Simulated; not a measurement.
EuZn:
```xyz
4
Lattice="3.7241 0.0000 0.0000 0.0000 3.7241 0.0000 0.0000 0.0000 7.4518" Properties=species:S:1:pos:R:3 pbc="T T T"
Eu     0.0000     0.0000     0.0000
Zn     1.8620     1.8620     1.8629
Eu     0.0000     0.0000     3.7259
Zn     1.8620     1.8620     5.5888
```
The run is spin-polarised.

This is the r²SCAN-relaxed structure.

Problem. All from plane-wave PAW r²SCAN, unless another level is named. Predict the magnetic order.

Solution. antiferromagnetic.

Problem. Give the Bader charges.

Solution. Eu +1.09, Zn -1.09 e.

Space group Pm-3m (CsCl type) at the start; the cell shown, doubled along c with Eu moments alternating between (001) layers, is very slightly tetragonal (P4/mmm). The workflow started from an entry of the Crystallography Open Database (COD). Its standing as an ambient phase is unchecked. The cell was relaxed with r²SCAN under the symmetry of its start, as lowered by the spin order; its stability against distortions is not shown here. Magnetic state: antiferromagnetic, chosen from 3 collinear starts compared on coarse meshes (ties went to the first, and starts can fall back to one state), not a proven ground state. Caveat: open 4f shells can settle in a state that is not the lowest. Other orbital occupations within this spin state were not tried. No Hubbard U is applied. Spin–orbit coupling is left out wherever it is not named.

Potentials: the later of the program's two PAW sets.
